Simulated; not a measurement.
In the unnamed program at the r²SCAN level (PAW), InPd3N in the anti-perovskite structure (Pm-3m) relaxes to a = 4.179 Å. In has 12 nearest neighbours from 2.96 Å (cuboctahedral); N has 6 nearest neighbours from 2.09 Å (octahedral). Its formation energy from the elements is -2.8 kJ/mol-atom, with no fitted shifts.

Electronic character: metallic (no gap). Gap from r²SCAN with spin–orbit coupling: none (metallic).

The bulk modulus is 172 GPa. The relaxed-ion elastic constants in GPa are C11 = 262, C12 = 127, C44 = 32.8. The elastic constants imply a Debye temperature near 286 K. Bader charges are In +0.73, Pd +0.08, N -0.98 e.

The start of the workflow was typed in or built on a structure type; neither database checked (COD, Materials Project) lists it. Its standing as an ambient phase is unchecked. The cell was relaxed with r²SCAN under the symmetry of its start; its stability against distortions is not shown here. No spin polarisation was allowed. As this level gives no gap, shear constants depend on the k-mesh and smearing (Fermi–Dirac, 0.1 eV here). The references are the lowest solids computed at this level, not always the standard phases (solids in place of the gases). Spin–orbit coupling is left out wherever it is not named.

Potentials: the earlier of the program's two PAW sets. The files were generated under PBE; for other functionals the program regenerates the frozen cores, and for LDA and PBEsol the local potential too.
